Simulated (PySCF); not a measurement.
A molecule has these computed properties:

| Quantity | Value |
|---|---|
| orbital gap (ωB97X/def2-TZVP, PySCF; gas phase, geometry TPSSh-D3(BJ)/def2-SVP) | 11.38 eV |
| orbital gap (PBE/def2-TZVP, PySCF; gas phase, geometry TPSSh-D3(BJ)/def2-SVP) | 4.47 eV |
| mean static polarisability (ωB97X/def2-TZVP, PySCF; gas phase, geometry TPSSh-D3(BJ)/def2-SVP) | 55.2 bohr³ |
| highest occupied level (PBE/def2-TZVP, PySCF; gas phase, geometry TPSSh-D3(BJ)/def2-SVP) | -6.08 eV |
| dipole moment (ωB97X/def2-TZVP, PySCF; gas phase, geometry TPSSh-D3(BJ)/def2-SVP) | 0.98 D |
| mean static polarisability (PBE/def2-TZVP, PySCF; gas phase, geometry TPSSh-D3(BJ)/def2-SVP) | 57.5 bohr³ |
| dipole moment (PBE/def2-TZVP, PySCF; gas phase, geometry TPSSh-D3(BJ)/def2-SVP) | 0.83 D |
| highest occupied level (ωB97X/def2-TZVP, PySCF; gas phase, geometry TPSSh-D3(BJ)/def2-SVP) | -9.63 eV |

To which candidate do these values belong?
A. C2BrClF2 (SMILES F/C(Cl)=C(\F)Br)
B. C4H4S2 (SMILES C=C1SC=CS1)
C. CH4BrFOSi (SMILES C[Si](O)(F)Br)
D. C3H4F2Si (SMILES C#CC(F)(F)[SiH3])

A, C2BrClF2 (SMILES F/C(Cl)=C(\F)Br). The others differ: C4H4S2 (SMILES C=C1SC=CS1) has dipole moment 1.30 D (PBE/def2-TZVP, PySCF) and mean static polarisability 83.3 bohr³ (PBE/def2-TZVP, PySCF); CH4BrFOSi (SMILES C[Si](O)(F)Br) has orbital gap 6.74 eV (PBE/def2-TZVP, PySCF; gas phase, geometry PBE-D3(BJ)/def2-SVP) and highest occupied level -7.30 eV (PBE/def2-TZVP, PySCF; gas phase, geometry PBE-D3(BJ)/def2-SVP); C3H4F2Si (SMILES C#CC(F)(F)[SiH3]) has orbital gap 5.76 eV (PBE/def2-TZVP, PySCF; gas phase, geometry PBE0-D3(BJ)/def2-SVP) and highest occupied level -7.10 eV (PBE/def2-TZVP, PySCF; gas phase, geometry PBE0-D3(BJ)/def2-SVP).
